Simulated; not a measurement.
The end point of a relaxation of ScAu. Space group Pm-3m (No. 221), CsCl type. Calculation: PBEsol (plane waves to 420 eV, PAW, scalar-relativistic).

```xyz
2
Lattice="3.3562 0.0000 0.0000 0.0000 3.3562 0.0000 0.0000 0.0000 3.3545" Properties=species:S:1:pos:R:3 pbc="T T T"
Sc     1.6781     1.6781     0.0000
Au     0.0000     0.0000     1.6773
```

| Item | Result |
|---|---|
| Volume per atom | 18.89 Å³ |
| Density | 10.63 g/cm³ |
| Band gap | no gap (metallic) |
| Density of states at the Fermi level | about 0.84 states/eV/atom (0.05 eV Fermi–Dirac broadening, 14×14×14 k-mesh) |
| Shortest distances | Au–Sc 2.91 Å; Sc–Sc 3.35 Å; Au–Au 3.35 Å |
| k-mesh | 14×14×14 |

No spin polarisation in the result.

The run could not lose the symmetry of its start.
